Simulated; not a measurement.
InAgO$_{2}$:
```yaml
crystal:
  lattice:
    - [1.66878, 0.96347, 6.36064]
    - [-1.66878, 0.96347, 6.36064]
    - [0.00000, -1.92694, 6.36064]
  atoms:
    - { symbol: In, position: [0.50000, 0.50000, 0.50000] }
    - { symbol: Ag, position: [0.00000, 0.00000, 0.00000] }
    - { symbol: O, position: [0.88997, 0.88997, 0.88997] }
    - { symbol: O, position: [0.11003, 0.11003, 0.11003] }
```

Relaxed with PBE. Special points in fractions of this cell's reciprocal vectors: Γ (0.000, 0.000, 0.000); T (0.500, 0.500, 0.500); H2 (0.818, 0.182, 0.500); H0 (0.500, -0.182, 0.182); L (0.500, 0.000, 0.000); S0 (0.341, -0.341, 0.000); S2 (0.659, 0.000, 0.341); F (0.500, 0.000, 0.500).

**Question.** List the band energies nearest the valence-band maximum at these points for PBE (plane waves, PAW).

**Answer.** In eV from the valence-band maximum; about four levels below and three above (degenerate sets whole), none deeper than 8.9 eV; points with the same levels are listed once.

```tsv
k	below	above
Γ	-1.97 -1.97 -0.70 -0.70	0.22 4.50 5.10
T	-1.39 -1.39 -1.09 -1.09	1.74 3.26 5.94
H2	-2.38 -1.55 -1.39 -0.03	5.20 5.79 5.99
L	-1.91 -1.70 -1.31 -0.35	3.30 4.95 5.18
S0	-2.19 -1.91 -1.24 -0.05	5.45 5.75 5.79
F	-2.38 -1.93 -0.57 -0.01	3.52 4.89 6.61
```

Space group R-3m. The first step of the workflow began from a Materials Project structure, measured or hypothetical; the Crystallography Open Database files this formula in space group No. 166, but the cells were not matched. Whether it is the stable phase at ambient conditions was not checked. The cell was relaxed with PBE under the symmetry of its start; its stability against distortions is not shown here. No spin polarisation was allowed. Spin–orbit coupling is left out wherever it is not named.

Potentials: the later of the program's two PAW sets.
